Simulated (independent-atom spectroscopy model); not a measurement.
# X-ray reflectivity of MoSe₂ / InSb / SrTiO₃

Calculated: specular X-ray reflectivity by Parratt recursion with Névot-Croce roughness and Henke factors; no beam divergence or background; θ is the grazing angle of incidence, not 2θ. Photon energy 17479.3 eV; layers from the top.

```tsv
layer	density (g/cm³)	thickness (nm)	roughness of its top (nm)
MoSe₂	6.52	4.34	0.6
InSb	5.32	2.93	0.33
SrTiO₃	5.12	substrate	0.29
```

```
θ (°)  log₁₀ R
  0.1    -0.04
 0.15    -0.47
  0.2    -1.29
 0.25    -1.72
  0.3    -2.10
 0.35    -2.50
  0.4    -2.97
 0.45    -3.47
  0.5    -3.84
 0.55    -3.93
  0.6    -3.97
 0.65    -4.09
  0.7    -4.26
 0.75    -4.48
  0.8    -4.75
 0.85    -5.09
  0.9    -5.59
 0.95    -6.42
    1    -6.52
 1.05    -6.04
  1.1    -5.90
 1.15    -5.96
  1.2    -6.16
 1.25    -6.49
  1.3    -6.96
 1.35    -7.59
  1.4    -8.21
 1.45    -8.12
  1.5    -7.85
 1.55    -7.68
  1.6    -7.62
 1.65    -7.65
  1.7    -7.76
 1.75    -7.92
  1.8    -8.11
 1.85    -8.29
  1.9    -8.47
 1.95    -8.66
    2    -8.88
```

The reflectivity stays below one half from 0.15° on. Away from its ends the grid shows 2 minima deeper than 0.02 in log₁₀ R, and log₁₀ R is -8.9 at 2°.
